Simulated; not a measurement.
# CrB2, first-principles data

CrB2:
```cif
data_B2Cr
_chemical_formula_sum 'Cr1 B2'
_space_group_name_H-M_alt 'P 1'
_space_group_IT_number 1
_cell_length_a 3.57072
_cell_length_b 3.57072
_cell_length_c 3.57072
_cell_angle_alpha 133.349
_cell_angle_beta 133.349
_cell_angle_gamma 68.106
loop_
_space_group_symop_operation_xyz
  'x, y, z'
loop_
_atom_site_label
_atom_site_type_symbol
_atom_site_fract_x
_atom_site_fract_y
_atom_site_fract_z
_atom_site_occupancy
Cr1 Cr 0.00000 0.00000 0.00000 1
B1 B 0.35692 0.35692 0.00000 1
B2 B 0.64308 0.64308 0.00000 1
```

Space group I4/mmm (No. 139), MoSi2 or CaC2 type; conventional cell a = b = 2.8277 Å, c = 5.9168 Å, α = β = γ = 90.00°.

Method: the unnamed program at the PBEsol level (PAW). Structure relaxed to zero pressure with the same functional. Other levels are named where they apply.

Cell and energy:

Volume per atom: 7.88 Å³
Density: 5.17 g/cm³
Formation energy from the elements (no fitted shifts): 0.28 eV/atom

Electronic structure:

- Electronic character: metallic (no gap)
- Density of states at the Fermi level: 0.76 states/eV per atom (mean over ±0.08 eV)

Magnetism:

Magnetic order: non-magnetic (starting moments vanished)

Mechanics:

* **Bulk modulus (Birch–Murnaghan fit)**: 264 GPa
* **Pressure derivative B′**: 4.0

Phonons:

- Highest zone-centre frequency: 919 cm⁻¹
- Zone-centre stability: no imaginary mode at Γ

A made-up cell: these elements were put on the sites of a structure type; neither database checked (COD, Materials Project) lists it. COD files the formula under space group No. 191. Its standing as an ambient phase is unchecked. Symmetry was held in the PBEsol relaxation. The workflow began spin-polarised and lost its moments. As this level gives no gap, phonon frequencies hold no LO–TO term and depend on the k-mesh and smearing (Fermi–Dirac, 0.1 eV here). The references are the lowest solids computed at this level, not always the standard phases.

Potentials: the earlier of the program's two PAW sets. The files were generated under PBE; for other functionals the program regenerates the frozen cores, and for LDA and PBEsol the local potential too.
